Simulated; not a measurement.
Input file for the program:

Input:
```yaml
crystal:
  lattice:
    - [3.953821613, 0.0, 0.0]
    - [-1.9769108065, 3.4241099588, 0.0]
    - [0.0, 0.0, 32.0]
  periodic: [true, true, false]
  atoms:
    - { symbol: Ba, position: [0.6666666667, 0.3333333333, 0.4532138415] }
    - { symbol: N, position: [0.0, 0.0, 0.5] }
    - { symbol: Ba, position: [0.3333333333, 0.6666666667, 0.5467861585] }
kpoints:
  mp_grid: { grid: [18, 18, 1] }
hamiltonian:
  xc: r2scan
  dispersion: d4
  pseudopotentials: { kind: paw }
scf:
  occupations: { method: gaussian, width: 0.05 }
checkpoint: { read: metal.run }
output: { write_density: true, elf: true, volumetric_format: npy }
```

Output (shortened):

```
Pseudopotential: Ba, paw, valence charge 10
Pseudopotential: N, paw, valence charge 5
Functional definition: r2SCAN
Crystal: 3 atoms, lattice volume = 433.226 Å³
Basis set: ecut = 500 eV, 10923 PW (Γ), exchange–correlation on 120×120×960 points (64 copies of the dense FFT grid, shifted against one another)
Bands: 21, of which v1, the nominal top of the filled ones, is band 13 counted from 1 (12 counted from 0)
Symmetry: 12 space group operations
Space group: P-3m1 (ITA 164), of the structure as read, at distance tolerance 7.6e-5 Å
k-points: 37 of 324
Stability of the state it starts from, as read at its close in the unpolarized treatment …
iter 1 solved again at ethr=1.49e-6 eV; its pass at ethr=3.10e-3 eV (dr2=3.71e-4 eV) is discarded
SCF iter   1: F=—  HF=-12315.031102 eV  |F-HF|=—  |Δ(HF+E_count)|=         —  Δρ=1.54e-6  dr2=1.13e-8  dr2_τ=4.84e-10  ethr=1.49e-6  ⟨swp⟩=4.8  Hψ=12549  notcnv=0
preconditioner: auto → LDOS
SCF iter   2: F=—  HF=-12315.030975 eV  |F-HF|=—  |Δ(HF+E_count)|=   1.27e-4  Δρ=1.76e-6  dr2=1.86e-8  dr2_τ=7.93e-10  ethr=4.52e-11  ⟨swp⟩=14.7  Hψ=5368  notcnv=0
SCF iter   3: F=-12315.030975 eV  HF=-12315.030975 eV  |F-HF|=1.20e-9  |Δ(HF+E_count)|=   1.99e-9  Δρ=8.57e-7  dr2=2.66e-9  dr2_τ=1.64e-10  ethr=4.52e-11  ⟨swp⟩=1.2  Hψ=2172  notcnv=0
SCF 1 converged in 3 iterations: F = -12315.030975 eV  dr2 = 2.66e-9
SCF converged after 3 iterations
Free energy (F): -12315.030975 eV
Harris-Foulkes:  -12315.030975 eV  (|F-HF|=1.20e-9)
Internal energy: -12315.026659 eV  (E = F + TS)
E sigma→0 (E₀):  -12315.028817 eV
Entropy (-TS):   -0.004316 eV (-1.439 meV/atom)
Fermi energy:    -3.175201 eV
--- Per-component energies (eV) ---
  E_band       = -410.316412
  E_kinetic    = 466.770841
  E_local      = -27109.773255  (includes V_loc(G=0)·N_el)
  E_nonlocal   = 157.628144
  E_hartree    = 13262.252936
  E_xc         = -373.526737
  E_vxc        = -379.780350  (∫ρ·V_xc dr)
  E_paw        = -10631.514722  (= ΣΔE_a)
  E_vpaw       = -89.331480  (= ΣTr[D̂ρ^β])
  E_aug_tail   = 0.000016  (compensation charges beyond the density's cutoff)
  E_vtau       = 19.661760  (kinetic-family band-sum trace: ∫τ·v_τ [+ j·A + Jᵃ·Aᵃ] dr)
  E_ewald      = 11913.143445
  E_disp       = -0.118593  (pairwise vdW)
  E_core_change = 0.111267  (= ΣΔE_core)
  E_smearing   = -0.004316  (= −TS)
  E_closure    =  0.000000  (closes the sum)
  Σ components = -12315.030975   (vs F -12315.030975, Δ=0.00e0)
  [band-id]    e_kinetic+e_local+e_nonlocal+2·e_hartree+e_vxc+e_vpaw+e_augmentation_tail+e_vtau = -410.318453   (vs E_band -410.316412, Δ=-2.04e-3)
--- Band table (eV; the first three rows and the last of 37) ---
  k-point 0: bands = ["-32.7503", "-32.5745", "-19.0165", "-17.1519", "-17.0739", "-17.0739", "-16.9752", "-16.9752", "-15.3693", "-6.4859", "-5.6984", "-5.6984", "-4.0992", "-3.4774", "-2.0417", "-1.2959", "-0.8147", "-0.8147", "-0.1167", "-0.0042", "0.6289"]…
  k-point 1: bands = ["-32.7449", "-32.5715", "-19.0112", "-17.1828", "-17.0897", "-17.0897", "-17.0197", "-16.9763", "-15.3476", "-6.4281", "-5.7301", "-5.6828", "-4.0028", "-3.4664", "-1.9796", "-1.5286", "-0.7588", "-0.6924", "-0.1081", "0.0674", "0.3561"]
  k-point 2: bands = ["-32.7293", "-32.5630", "-18.9983", "-17.3022", "-17.1474", "-17.1307", "-17.0855", "-16.9835", "-15.3013", "-6.2783", "-5.7807", "-5.6401", "-3.7644", "-3.4266", "-1.9387", "-1.7538", "-0.6471", "-0.5988", "-0.2150", "0.1895", "0.2641"]
  k-point 36: bands = ["-32.5017", "-32.5017", "-19.1045", "-17.9983", "-17.9983", "-17.6855", "-17.2396", "-17.2396", "-15.2781", "-5.4553", "-5.4553", "-5.2046", "-2.1539", "-1.8335", "-1.8335", "-1.4848", "-0.6244", "-0.6244", "0.8812", "0.8812", "1.8478"]
  the weakly bound empty levels are not read free of the cell's end (no_gap_told)
```

Cost: about 50 core-seconds (a rough figure) on shared cores.

The layer was typed in or built on a layer type; whether it exists free-standing was not checked. Symmetry was held in the r²SCAN+D4 relaxation; whether a distortion lowers the energy is not shown. With an odd number of electrons in the cell and no spin polarisation, the count alone makes it a metal. Scalar-relativistic: spin–orbit coupling is off unless named, which matters more the heavier the elements.

Potentials: the later of the program's two PAW sets.

The program is a plane-wave DFT code.
